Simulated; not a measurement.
A cold calorimeter or bolometer resolves small energies when its absorber holds little heat, and in an insulator that falls as (T/Θ)³.

The reference row is Si. A cube of 1 mm edge at 0.1 K; all rows have a gap at this level.

Levels of theory: Debye temperature: r²SCAN, elastic tensor, Hill average; volume per atom, density: r²SCAN, relaxed cell.

Runs started from generated or typed cells of the structure named: Si. Whether these are the forms stable at ambient conditions was not checked: CsGeI3 (R3m, hR5); BaHI (P4/nmm, tP6). Cs2AgBiBr6 was run in its cubic room-temperature form; on cooling it turns tetragonal, so its row is only a rough guide at 0.1 K. Spin–orbit coupling is left out unless named.

Working rules: C per volume = 1944 J/(K·mol)(T/Θ)³/(0.6022 V) = 3228 (T/Θ)³/V; thermodynamic noise = √(k_B T² C_total); relative noise = noise/noise_ref.

| crystal | Debye temperature (K) | V (Å³/atom) | density (g/cm³) | C (J/K per cm³) | noise (eV) | noise (relative) |
|---|---|---|---|---|---|---|
| Si (diamond type), reference | 659 | 20.17 | 2.31 | 5.592e-10 | 1.734 | 1.00 |
| CsGeI3 (R3m, hR5) | 114 | 44.23 | 4.40 | 4.926e-8 | 16.28 | 9.4 |
| Cs2AgBiBr6 (Fm-3m) | 142 | 36.50 | 4.83 | 3.089e-8 | 12.89 | 7.4 |
| BaHI (P4/nmm, tP6) | 190 | 29.28 | 5.01 | 1.607e-8 | 5.114 | 2.9 |

Problem. In one row the value of «noise (eV)» was worked out wrongly and carried along the row. Which row, and what follows once it is corrected?

Solution. The row of BaHI (P4/nmm, tP6) shows 5.114. From its own inputs, noise: 0.1 × √(1.3806×10⁻²³ × 1.607e-8 × 0.00100)/1.602×10⁻¹⁹ = 9.298 eV. Carried on: relative noise: 9.298/1.734 = 5.4. The other rows agree with the rules.

With the correction: By relative noise (lowest first): Si (1.00 ± 0.060), BaHI (P4/nmm, tP6) (5.4 ± 0.32), Cs2AgBiBr6 (7.4 ± 0.45), CsGeI3 (R3m, hR5) (9.4 ± 0.57). The ± follows from allowances picked for this note (Debye temperature 4 %, volume per atom 1 %), carried to first order and added in quadrature, each row's own inputs moving alone; ≈ joins neighbours closer than their two ± added in quadrature. On this figure 0 of 3 candidates do clearly better than the reference.

Θ comes from averaged elastic constants. Free carriers, two-level defects, nuclear spins and metal films add heat capacity that the Debye law lacks. Where several phases of a formula are at hand, those over 0.1 eV/atom above the lowest were not drawn (by r²SCAN where it compared them, else by the largest value; a layered or molecular lowest phase counts only with a dispersion term); other phases could lie lower still. The rows are a sample and no shortlist: familiar crystals first, some related and some not, whatever their agreement with measurement; tables with many equal figures were not kept. Limits of the draw: gap over 1 eV but for Si, Ge and GaAs, no magnets; for moduli and speeds, an anisotropy index under 2.5, no layered crystals; no unfamiliar magnets. As a rule kept out of such tables: 4f compounds, open-shell compounds run without a Hubbard term, cells found unstable in the tests at hand, cells close to a higher symmetry, and runs set to a pressure or over 12 % in volume from the crystal's fullest run.
